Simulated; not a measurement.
TiAs$_{4}$Ge$_{2}$:
```
CELL_PARAMETERS angstrom
      3.79227     0.00000     0.00000
     -1.89613     3.28420     0.00000
      0.00000     0.00000    46.00000
ATOMIC_POSITIONS crystal
  As 0.33333 0.66667 0.39186
  Ge 0.66667 0.33333 0.41656
  As 0.66667 0.33333 0.46938
  Ti 0.00000 0.00000 0.50000
  As 0.33333 0.66667 0.53062
  Ge 0.33333 0.66667 0.58344
  As 0.66667 0.33333 0.60814
```
The layer is periodic in x and y and isolated along z.

Relaxed with PBE. Special points in fractions of this cell's reciprocal vectors: Γ (0.000, 0.000, 0.000); M (0.500, 0.000, 0.000); K (0.333, 0.333, 0.000).

### Question
List the band energies nearest the Fermi level at these points for DFT-PBE with spin–orbit coupling with PAW potentials.

### Answer
In eV from the Fermi level; about four levels below and three above (degenerate sets whole), none deeper than 8.9 eV; points with the same levels are listed once.

```csv
k,below,above
Γ,-0.81 -0.81 -0.72 -0.72,0.39 0.39 0.55 0.55 0.55 0.55
M,-0.56 -0.56 -0.19 -0.19,0.94 0.94 1.13 1.13
K,-1.69 -1.69 -1.65 -1.65,0.76 0.76 0.82 0.82
```

Space group P-3m1 (MA2Z4 (octahedral core, outer Z over the far inner Z)-type). The layer was typed in or built on a layer type; whether it exists free-standing was not checked. Symmetry was held in the PBE relaxation; whether a distortion lowers the energy is not shown. The run is not spin-polarised. It gives a metal: bands cross the Fermi level away from the listed points, so the space between the levels below and above is not a band gap.

Potentials: the later of the program's two PAW sets.
